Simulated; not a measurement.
Computed minus measured volume (%) for the class «elements», with measured values reduced to the static lattice (zero-point effects removed); static-lattice DFT (plane waves, PAW), no fitted corrections.

The last column compares like with like; the sets of the other columns can differ by functional.

| functional | phases | mean | median | mean absolute | 10th percentile | 90th percentile | share above zero (%) | mean absolute, this / PBE on shared phases (number) |
|---|---|---|---|---|---|---|---|---|
| PBE | 28 | 2.5 | 1.9 | 2.9 | -0.7 | 6.7 | 79 | – |
| PBEsol | 15 | -0.7 | -0.5 | 1.7 | -2.9 | 1.6 | 40 | 1.8 / 4.0 (14) |
| r²SCAN | 20 | 1.8 | 0.9 | 2.5 | -1.4 | 4.8 | 80 | 2.6 / 3.4 (19) |
| LDA | 12 | -2.8 | -2.1 | 2.8 | -5.9 | -1.1 | 0 | 2.8 / 4.2 (11) |

PBE: Some cases that may be named, with their rank among the 28 from the lowest: V, bcc (W type) -2.4 % (rank 1); Cr, bcc (W type) -1.2 % (rank 2); Ta, bcc (W type) 1.8 % (rank 14); Mo, bcc (W type) 1.9 % (rank 15); Sb, A7 (α-As type) 7.4 % (rank 27); Sn, diamond 8.5 % (rank 28).

Main sources of the measured values: Daniel Mejia-Rodriguez, S. B. Trickey, Physical review. B. (2018), arXiv:1807.09216 (15); K. Lejaeghere, V. Van Speybroeck, G. Van Oost et al., Critical reviews in solid state and materials sciences (2013), arXiv:1204.2733 (13); H. Levämäki, M. P. J. Punkkinen, K. Kokko et al., Physical Review B (2014), arXiv:1402.3671 (1); Gábor I. Csonka, John P. Perdew, Adrienn Ruzsinszky et al., Physical Review B (2009), arXiv:0903.4037 (1). Thermal and zero-point effects are part of the differences unless removed. Counted is every phase computed here with the space group of the measured one (and its sites, where the table gives them), a cell at rest and a checked measured value, whatever its miss; left out are measured values whose sources disagree or whose phase is assumed, solids of gases (flat energy surfaces), α-Mn (its cell cannot hold its order), one run of grey As with plain r²SCAN (listed as faulty; its layers came apart, a miss of about +30 % in volume), phases set aside for tests, runs that warned of a lower state, left its symmetry open or disagreed on a gap between mesh and path, and filed cells over 0.3 eV/atom above the elements; 0 phases of this class that reached the table have a measured value on another basis or fall under these rules. The largest misses, which weigh on the means more than on the medians, may be other minima, other states or faults of the measured value.

5 of the phases carry moments, in the orders computed and without U.

Spin orders computed, not proven ground states: Cr, bcc (W type) antiferromagnetic. Not the usual ambient phase: Sn, diamond. Began spin-polarised and lost the moments: V, bcc (W type). All cells were relaxed under the symmetry of their starts (and spin orders); stability against distortions was not tested throughout. Cells of antiferromagnets are given as chemical subcells. Named crystals with no word on spin ran without spin polarisation. Spin–orbit coupling is left out wherever it is not named.

Potentials: the earlier of the program's two PAW sets. The files were generated under PBE; for other functionals the program regenerates the frozen cores, and for LDA and PBEsol the local potential too.

The program is a plane-wave DFT code.
